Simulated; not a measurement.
(100) slab cut from the bulk of AlRu, 15 Å of vacuum:

```yaml
crystal:
  lattice:
    - [3.00408, 0.00000, 0.00000]
    - [0.00000, 3.00408, 0.00000]
    - [0.00000, 0.00000, 24.01225]
  atoms:
    - { symbol: Al, position: [0.00000, 0.00000, 0.31234] }
    - { symbol: Ru, position: [0.50000, 0.50000, 0.37489] }
    - { symbol: Al, position: [0.00000, 0.00000, 0.43745] }
    - { symbol: Ru, position: [0.50000, 0.50000, 0.50000] }
    - { symbol: Al, position: [0.00000, 0.00000, 0.56255] }
    - { symbol: Ru, position: [0.50000, 0.50000, 0.62511] }
    - { symbol: Al, position: [0.00000, 0.00000, 0.68766] }
```

Computed with DFT PBE, scalar-relativistic, plane waves, PAW. Cutoff 420 eV; k points 12×12×1 on the computed 7-atom cell (Γ-centred); Gaussian smearing, width 0.10 eV; no spin polarisation. A dipole correction removes the field between periodic images along c.

This base run converges in 7 iterations with a largest force of 1.462 eV/Å and a work function of 3.27 eV on the top face.

One setting at a time is then changed, some of them on purpose to poor values; changes count from the base run, energies are extrapolated to zero smearing, atoms stay where they are, a change of functional drops any dispersion correction, and risky runs are capped at 50 to 100 iterations. The slab isn't stoichiometric (Al4Ru3).

(1) What happens with cutoff 550 eV?

(2) What happens with mixing β = 0.02?

(3) What happens with the slab thinned to 5 atoms (same faces, atoms at the bulk's places)?

(4) What happens with at most 5 SCF iterations?

(5) What happens with functional PBEsol?

Results:

(1) It converges in 7 iterations; ΔE (meV/atom) -1.3, Δφ top (eV) 0.00, largest force (eV/Å) 1.462, largest change of a force (eV/Å) 0.001.

(2) It converges in 9 iterations; ΔE (meV/atom) 0.0, Δφ top (eV) 0.00, largest force (eV/Å) 1.462, largest change of a force (eV/Å) 0.000.

(3) It converges in 8 iterations; Δφ top (eV) -0.11, largest force (eV/Å) 1.560.

(4) It doesn't converge (5 iterations).

(5) It converges in 8 iterations; Δφ top (eV) +0.05, largest force (eV/Å) 1.636, largest change of a force (eV/Å) 0.246.

Cost: 9 runs of about 3.3 core-minutes in all, on Oxide Virtual Turin-like Processor (Zen 5) (shared hosts).